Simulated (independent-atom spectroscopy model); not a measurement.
X-ray reflectivity of WSe₂ / GaN

Calculated: specular X-ray reflectivity by Parratt recursion with Névot-Croce roughness and Henke factors; no beam divergence or background; θ is the grazing angle of incidence, not 2θ. Photon energy 8047.8 eV; layers from the top.

| layer | density (g/cm³) | thickness (nm) | roughness of its top (nm) |
| --- | --- | --- | --- |
| WSe₂ | 8.18 | 15.4 | 0.27 |
| GaN | 6.15 | substrate | 0.42 |

```
θ (°)  log₁₀ R
  0.1    -0.01
 0.15    -0.02
  0.2    -0.03
 0.25    -0.05
  0.3    -0.07
 0.35    -0.20
  0.4    -0.58
 0.45    -1.24
  0.5    -1.52
 0.55    -1.56
  0.6    -1.77
 0.65    -2.11
  0.7    -2.35
 0.75    -2.34
  0.8    -2.36
 0.85    -2.52
  0.9    -2.78
 0.95    -2.97
    1    -2.95
 1.05    -2.93
  1.1    -3.01
 1.15    -3.22
  1.2    -3.42
 1.25    -3.46
  1.3    -3.40
 1.35    -3.42
  1.4    -3.55
 1.45    -3.75
  1.5    -3.87
 1.55    -3.83
  1.6    -3.80
 1.65    -3.86
  1.7    -4.01
 1.75    -4.18
  1.8    -4.22
 1.85    -4.17
  1.9    -4.16
 1.95    -4.26
    2    -4.42
 2.05    -4.53
  2.1    -4.52
 2.15    -4.48
  2.2    -4.51
 2.25    -4.63
  2.3    -4.77
 2.35    -4.83
  2.4    -4.81
 2.45    -4.79
  2.5    -4.85
 2.55    -4.97
```

The reflectivity stays below one half from 0.4° on. Away from its ends the grid shows 6 minima deeper than 0.02 in log₁₀ R, and log₁₀ R is -5.0 at 2.55°.
